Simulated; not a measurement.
# TePb$_{2}$S: what changed settings do

All trials start from this input:

```yaml
crystal:
  lattice:
    - [2.2219760738, 1.2828584843, 7.2598916063]
    - [-2.2219760738, 1.2828584843, 7.2598916063]
    - [0.0, -2.5657169687, 7.2598916063]
  atoms:
    - { symbol: Te, position: [0.5, 0.5, 0.5] }
    - { symbol: Pb, position: [0.741712, 0.741712, 0.741712] }
    - { symbol: Pb, position: [0.258288, 0.258288, 0.258288] }
    - { symbol: S, position: [0.0, 0.0, 0.0] }
basis:
  ecutwfc: 420
kpoints:
  mp_grid: { grid: [6, 6, 6] }
hamiltonian:
  xc: pbe
scf:
  occupations: { method: gaussian, width: 0.1 }
output:
  forces: true
  stress: true
  eigenvalues: true
```

Command:

```bash
dft run input.yaml --threads 1 --pin off --max-ram 1331MiB --backend cpu --events-out ev --progress --plain --runs-dir out
```

The run converges in 6 SCF iterations on 32 irreducible k-points: pressure -0.03 GPa, largest force 0.032 eV/Å, gap on the sampled k-points 0.64 eV.

The inputs are trials, many of them unsound on purpose. Their numbers show the effect of the settings and aren't properties of the material. Each trial's input is given as a difference from the reference's; energies are extrapolated to zero smearing where there is one, and pressure is positive in compression.

Problem. Trial 1:

```diff
 basis:
-  ecutwfc: 420
+  ecutwfc: 280
 kpoints:
-  mp_grid: { grid: [6, 6, 6] }
+  mp_grid: { grid: [3, 3, 3] }
 scf:
-  occupations: { method: gaussian, width: 0.1 }
+  occupations: { method: tetrahedron_uncorrected }
+  n_extra_bands: 2
+  mixing: { beta: 0.071, ndim: 12 }
+  max_iter: 88
```

How does this run end?

Solution. The run converges in 7 SCF iterations on 6 irreducible k-points: energy 125 meV per atom above the reference, pressure -0.13 GPa, largest force 0.053 eV/Å, gap on the sampled k-points 0.76 eV. It warns that the printed bands weren't solved further after the SCF; that the cutoff lies under the recommended one, 420 eV for these potentials.

Problem. Trial 2 (left-handed cell):

```diff
 crystal:
   lattice:
-    - [2.2219760738, 1.2828584843, 7.2598916063]
-    - [-2.2219760738, 1.2828584843, 7.2598916063]
-    - [0.0, -2.5657169687, 7.2598916063]
+    - [-2.2219760738, 1.2828584843, 7.2598916063]
+    - [2.2219760738, 1.2828584843, 7.2598916063]
+    - [0.0, -2.5657169687, 7.2598916063]
 scf:
+  max_iter: 89
```

How does this run end?

Solution. The run converges in 6 SCF iterations on 32 irreducible k-points: the reference's energy to 0.01 meV per atom, pressure -0.03 GPa, largest force 0.032 eV/Å, gap on the sampled k-points 0.64 eV.

Problem. Trial 3:

```diff
 kpoints:
-  mp_grid: { grid: [6, 6, 6] }
+  mp_grid: { kspacing: 1.0 }
 hamiltonian:
+  hubbard:
+    sites: [{ species: S, l: p, u_eff: 5.4 }]
+    projectors: ortho-atomic
 scf:
+  lower_state_search: "off"
```

What happens?

Solution. The run converges in 9 SCF iterations on 4 irreducible k-points: pressure 2.64 GPa, largest force 0.021 eV/Å, gap on the sampled k-points 0.96 eV. Under a U the state reached may not be the lowest.

Problem. Trial 4:

```diff
 kpoints:
-  mp_grid: { grid: [6, 6, 6] }
+  mp_grid: { kspacing: 1.2 }
 scf:
-  occupations: { method: gaussian, width: 0.1 }
+  occupations: { method: fermi_dirac, width: 0.012 }
 output:
-  forces: true
+  forces: false
```

How does this run end?

Solution. The run converges in 7 SCF iterations on 4 irreducible k-points: energy 208 meV per atom above the reference, pressure 2.29 GPa, gap on the sampled k-points 0.59 eV.

Wall times with 4 atoms in the input: PBE+U single point, 3.6 s; PBE single point (4 runs), 2.2 to 16 s each. They ran on one thread (processor not recorded). The times give a sense of scale, and aren't a controlled comparison. The program was a development build.
